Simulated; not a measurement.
AlN:
Space group Fm-3m (No. 225); a = 4.0705 Å, b = 4.0705 Å, c = 4.0705 Å, α = 90.00°, β = 90.00°, γ = 90.00°

```
atom  site  symmetry       x       y       z
----  ----  --------  ------  ------  ------
Al      4a      m-3m  0.0000  0.0000  0.0000
N       4b      m-3m  0.5000  0.5000  0.5000
```
(The calculation used a cell of 2 atoms; values per cell refer to that cell.)

Relaxed with PBE.

**Question.** Decompose the optical modes at the zone centre into irreducible representations, and say which are infrared and Raman allowed.

**Answer.** Point group m-3m: Γ_opt = T1u. Infrared: T1u. Raman: none.

**Question.** Assign frequencies (DFPT, the unnamed program at the PBE level (PAW); without the LO–TO term).

**Answer.** T1u 440 cm⁻¹.

This is a known high-pressure phase of the composition, computed here at zero pressure and temperature. Symmetry was held in the PBE relaxation; phonons on a q-mesh show no instability.

Potentials: the later of the program's two PAW sets.
